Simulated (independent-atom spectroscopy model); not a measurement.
## Angle-resolved photoemission from 8.3 nm SnO₂ on SiC

Calculated: angle-resolved photoelectron peak ratio of a uniform film on a substrate, with effective attenuation lengths from TPP-2M inelastic mean free paths (nominal band gaps) corrected for elastic scattering by the single-scattering albedo, Dirac-Hartree-Slater cross sections, magic-angle geometry in the dipole approximation. Angles are from the surface normal. Film SnO₂ (6.64 g/cm³) on SiC (3.21 g/cm³), photon energy 5414.7 eV, peaks Sn 2p3/2 (film) and Si 1s (substrate).

Attenuation lengths: 2.09 nm for the film peak in the film, 4.48 nm for the substrate peak in the film and 5.94 nm in the substrate.

The ratio is R = R∞·[1 − exp(−d/(L_f cos θ))]/exp(−d/(L_s cos θ)), with L_f and L_s the first two lengths and R∞ = 1.284 the ratio of the bulk signals, which holds the third.

```
emission angle (°)  film/substrate ratio
                 0                  8.05
                10                  8.29
                20                  9.10
                30                  10.8
                40                  14.4
                45                  17.6
                50                  22.9
                55                  32.5
```
